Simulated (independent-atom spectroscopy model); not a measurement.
Calculated: specular X-ray reflectivity by Parratt recursion with Névot-Croce roughness and Henke factors; no beam divergence or background; θ is the grazing angle of incidence, not 2θ. Photon energy 6930.3 eV (λ = 1.7890 Å).

Problem. A film of Al₂O₃ lies on Si (density 2.33 g/cm³, roughness 0.55 nm). What thickness, density and surface roughness give this curve?

(θ (°), log₁₀ R): (0.080, 0.00), (0.110, -0.01), (0.140, -0.01), (0.170, -0.01), (0.200, -0.01), (0.230, -0.01), (0.260, -0.02), (0.290, -0.04), (0.320, -0.24), (0.350, -0.68), (0.380, -1.20), (0.410, -1.32), (0.440, -1.31), (0.470, -2.00), (0.500, -1.73), (0.530, -1.75), (0.560, -2.31), (0.590, -2.20), (0.620, -2.05), (0.650, -2.41), (0.680, -2.70), (0.710, -2.38), (0.740, -2.48), (0.770, -2.95), (0.800, -2.83), (0.830, -2.64), (0.860, -2.88), (0.890, -3.26), (0.920, -2.98), (0.950, -2.91), (0.980, -3.24), (1.010, -3.44), (1.040, -3.15), (1.070, -3.17), (1.100, -3.53), (1.130, -3.57), (1.160, -3.33), (1.190, -3.42), (1.220, -3.77), (1.250, -3.69), (1.280, -3.50), (1.310, -3.64), (1.340, -3.97), (1.370, -3.81), (1.400, -3.67), (1.430, -3.85), (1.460, -4.12), (1.490, -3.94), (1.520, -3.84), (1.550, -4.04)

Solution. The curve was made with thickness 43.1 nm, density 3.46 g/cm³ and roughness 0.21 nm. In a fit the fringe spacing fixes the thickness, the fringe contrast, and the critical angle where the film's is the higher one, the density, and the decay at high angle the roughness. Three successive clear minima on this grid, from 1.22° to 1.46°, give λ/(2Δsin θ) ≈ 43 nm without a refraction correction.
